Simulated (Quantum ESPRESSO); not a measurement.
# Quadrupole interaction in LiHO

```xyz
6
Lattice="4.5561 0.0000 0.0000 0.0000 2.5228 2.5135 0.0000 -2.5228 2.5135" Properties=species:S:1:pos:R:3 pbc="T T T"
Li     2.2781     0.0000     2.3128
Li     2.2781     0.0000     4.8263
H      0.4696    -1.2614     3.3703
H      4.0866     1.2614     3.3703
O      1.4131    -1.2614     3.5608
O      3.1430     1.2614     3.5608
```
The cell comes from the Materials Project (a computed structure). It is LiHO in Aem2; whether this form has been observed was not checked. Stability against distortions was not tested. Forces on the atoms reach 0.40 eV/Å at this level.

Convention: |Vzz| is the largest principal value, η_Q = (Vxx − Vyy)/Vzz, |C_Q| = |eQVzz/h|. Cores are frozen. Against all-electron runs on small test molecules, this scheme's |Vzz| missed by −3 to +1 % on H, −2 to +6 % on O.

Quadrupole moments taken as inputs (sizes, barn, from the tables of PySCF and pymatgen): ⁷Li 0.0401, ²H 0.00286, ¹⁷O 0.0256.

Task: What do the calculations give at each independent site (field gradients by a PBE PAW density (pw.x of a modified build of Quantum ESPRESSO, JTH datasets) with the all-electron reconstruction of Petrilli and co-workers, 30 Ha, k-mesh 5×6×6 through Γ)?

Result: 
| site | site symmetry | Vzz (10²¹ V/m²) | η_Q | ∣C_Q∣ (MHz) |
|---|---|---|---|---|
| Li (atoms 1, 2) | 2 | under 0.2 | – | under 0.19 (⁷Li) |
| H (atoms 3, 4) | m | 4.68 | 0.00 | 0.32 (²H) |
| O (atoms 5, 6) | m | 13.39 | 0.00 | 8.29 (¹⁷O) |
